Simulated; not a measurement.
An input:

Input:
```yaml
crystal:
  lattice:
    - [0.0, 2.5590503895, 2.5590503895]
    - [2.5590503895, 0.0, 2.5590503895]
    - [2.5590503895, 2.5590503895, 0.0]
  atoms:
    - { symbol: Ga, position: [0.0, 0.0, 0.0] }
    - { symbol: P, position: [0.5, 0.5, 0.5] }
kpoints:
  mp_grid: { grid: [14, 14, 14] }
hamiltonian:
  xc: r2scan
  pseudopotentials: { paw: { folder: ./paw }, kind: paw }
scf:
  occupations: { method: gaussian, width: 0.05 }
relax:
  f_tol: 0.002
  max_steps: 60
  cell: { stress_tol: 0.015 }
output: { eigenvalues: true }
```

Question: How many symmetry operations and irreducible k-points will the run report?

Answer: 48 operations, 104 of 2744 k-points.

Question: With a cutoff of 500 eV, how many plane waves at Γ?

Answer: 869.

It took around 14 core-seconds (rough) on shared server cores.

Space group Fm-3m (rock salt). The start of the workflow was typed in or built on a structure type; neither database checked (COD, Materials Project) lists it. It is not the phase usual at ambient conditions (space group No. 216). The r²SCAN relaxation kept the symmetry of its start; whether a distortion lowers the energy is not shown.

Potentials: the earlier of the program's two PAW sets. The files were generated under PBE; for other functionals the program regenerates the frozen cores, and for LDA and PBEsol the local potential too.

The program is a plane-wave DFT code.
